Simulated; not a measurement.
RbNi: course of a relaxation

All numbers below come from an electronic-structure code, DFT PBEsol, scalar-relativistic, plane waves, PAW. Run with 420 eV cutoff, 15×15×8 k-mesh, Gaussian smearing of 0.10 eV, collinear spin.

What was changed in LiPt: Li → Rb, Pt → Ni on all its sites, cell and atoms relaxed.

Input:

```yaml
crystal:
  lattice:
    - [3.2610533395, 0.0, 0.0]
    - [-1.6305266697, 2.8241550351, 0.0]
    - [0.0, 0.0, 5.0438093948]
  atoms:
    - { symbol: Rb, position: [0.0, 0.0, 0.5], spin: -0.01 }
    - { symbol: Ni, position: [0.6666666667, 0.3333333333, 0.0], spin: 0.14 }
basis:
  ecutwfc: 420
kpoints:
  mp_grid: { grid: [15, 15, 8] }
hamiltonian:
  xc: pbesol
scf:
  occupations: { method: gaussian, width: 0.1 }
output:
  forces: true
  stress: true
  eigenvalues: true
  populations: true
magnetization:
  spin_polarized: true
relax:
  adjacent_minimum: "off"
  f_tol: 0.01
  max_steps: 60
  cell: { stress_tol: 0.1 }
```

F is the free energy. Steps run on the plane waves of an earlier cell, but the last one, and at times one on the way, on a freshly chosen basis, so a repeated geometry can differ a little in energy.

Steps:

```csv
step,F − F(1) (eV),largest force component (eV/Å),V (Å³/atom),P (GPa)
1,0.0000,0.000,23.226,-0.31
2,-0.0168,0.000,23.029,-0.57
3,-0.0233,0.000,22.246,-0.04
4,-0.0235,0.000,22.259,0.00
5,-0.0232,0.000,22.259,0.01
```

Relaxed structure:

```
CELL_PARAMETERS angstrom
3.14654 0.00000 0.00000
-1.57327 2.72499 0.00000
0.00000 0.00000 5.19197
ATOMIC_POSITIONS crystal
Rb 0.00000 0.00000 0.50000
Ni 0.66667 0.33333 0.00000
```

Symmetry: P-6m2, No. 187, hexagonal system. The conventional cell has a = 3.147 Å, b = 3.147 Å, c = 5.192 Å, α = 90.00°, β = 90.00°, γ = 120.00°. Rb (site symmetry -6m2) has 6 Rb at 3.15 Å and 6 Ni at 3.17 Å as nearest neighbours. Ni (site symmetry -6m2) is surrounded by 6 Ni at 3.15 Å and 6 Rb at 3.17 Å.

The run converged. The run took about 50 core-seconds.